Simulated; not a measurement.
A relaxed structure of SiC. Computed with r2SCAN (plane waves to 500 eV, PAW, scalar-relativistic).

```cif
data_CSi
_chemical_formula_sum 'Si1 C1'
_space_group_name_H-M_alt 'P 1'
_space_group_IT_number 1
_cell_length_a 2.84784
_cell_length_b 2.84784
_cell_length_c 2.84784
_cell_angle_alpha 60.000
_cell_angle_beta 60.000
_cell_angle_gamma 60.000
loop_
_space_group_symop_operation_xyz
  'x, y, z'
loop_
_atom_site_label
_atom_site_type_symbol
_atom_site_fract_x
_atom_site_fract_y
_atom_site_fract_z
_atom_site_occupancy
Si1 Si 0.50000 0.50000 0.50000 1
C1 C 0.00000 0.00000 0.00000 1
```

Q: Determine the symmetry and give the standard cell with its independent sites.

A: Space group Fm-3m (No. 225); a = 4.027 Å, b = 4.027 Å, c = 4.027 Å, α = 90.00°, β = 90.00°, γ = 90.00°

```json
[
 {"atom": "Si", "site": "4b", "symmetry": "m-3m", "x": "0.5000", "y": "0.5000", "z": "0.5000"},
 {"atom": "C", "site": "4a", "symmetry": "m-3m", "x": "0.0000", "y": "0.0000", "z": "0.0000"}
]
```

This is the rock salt type.

Q: Give the shortest distances between elements (the closest pairs, up to four, under 3.6 Å).

A: C–Si 2.01 Å; Si–Si 2.85 Å; C–C 2.85 Å.

```json
{
 "volume_per_atom": "8.17 Å³",
 "band_gap": "no gap (metallic)",
 "Density of states at the Fermi level": "about 0.11 states/eV/atom (0.05 eV Fermi–Dirac broadening, 20×20×20 k-mesh)"
}
```

No spin polarisation in the result.

The run could not lose the symmetry of its start.

The relaxed structure has the type that SiC is known to take under pressure; here it was relaxed at zero pressure, from a generated start.
